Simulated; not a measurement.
A starting guess for AgW:

```
CELL_PARAMETERS angstrom
      4.52325     0.00000     0.00000
      0.00000     2.99398     0.00000
      0.00000     0.00000     4.61723
ATOMIC_POSITIONS crystal
  W  0.25000 0.00000 0.81200
  W  0.75000 0.00000 0.18800
  Ag 0.25000 0.50000 0.31300
  Ag 0.75000 0.50000 0.68700
```

What pressure and largest force component does the unnamed program at the PBE level (PAW) find here?

12.9 GPa and 1.57 eV/Å.

Cell and atoms are relaxed under the start's symmetry. What changes?

The volume grows by 6.5 % and the energy changes by -288 meV/atom; space group Pmma. Structure at the end of this first relaxation, on a coarse k-mesh:
```
CELL_PARAMETERS angstrom
      4.63854     0.00000     0.00000
      0.00000     2.74023     0.00000
      0.00000     0.00000     5.23871
ATOMIC_POSITIONS crystal
  W  0.25000 0.00000 0.86803
  W  0.75000 0.00000 0.13197
  Ag 0.25000 0.50000 0.36175
  Ag 0.75000 0.50000 0.63825
```

The start of the workflow was typed in or built on a structure type; neither database checked (COD, Materials Project) lists it. Its standing as an ambient phase is unchecked. Symmetry was held in the PBE relaxation; its stability against distortions is not shown here. The run is not spin-polarised. Its formation energy is positive at this level, so the cell may be metastable or incomplete. Spin–orbit coupling is left out wherever it is not named.

Potentials: the earlier of the program's two PAW sets.
